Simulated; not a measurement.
The relaxed structure here is a generated cell of TiSi2: the first start was made by placing the elements on the sites of a structure type, and the end was not matched to a known phase here, so it may be hypothetical. Known forms of TiSi2 include space group No. 63, 70.

The end point of a relaxation of TiSi2. Space group P-3m1 (No. 164). The numbers are results of r2SCAN (plane waves to 500 eV, PAW, scalar-relativistic), not measurements.

Space group P-3m1 (No. 164); a = b = 2.841 Å, c = 6.219 Å, α = β = 90.00°, γ = 120.00°

```tsv
atom	site	symmetry	x	y	z
Ti	1a	-3m.	0.0000	0.0000	0.0000
Si	2d	3m.	0.3333	0.6667	0.3348
```

Volume per atom: 14.49 Å³
Band gap: no gap (metallic)
Density of states at the Fermi level: about 0.42 states/eV/atom (0.05 eV Fermi–Dirac broadening, 19×19×8 k-mesh)
Shortest distances: Si–Si 2.63 Å; Si–Ti 2.65 Å; Ti–Ti 2.84 Å
k-mesh: 19×19×8

Band energies at high-symmetry points (eV from the Fermi level; labels of this space group; no spin-orbit coupling), from −5 eV up to 1.6 eV:

```csv
point,energies
Γ,-1.21 1.19 1.19
M,-3.58 -2.14 -1.06 0.66 1.58
K,-3.69 -3.69 -1.31 -0.74 -0.74
A,-4.26 -3.05 1.20 1.20
L,-4.69 -2.40 -1.22 1.26
H,-4.67 -3.42 -3.42 -2.72 -0.57 -0.57
```

No spin polarisation in the result.

The run could not lower the symmetry of its start; a shaken copy of this end point relaxes with r2SCAN to P4/mmm (No. 123), 0.28 eV/atom lower.
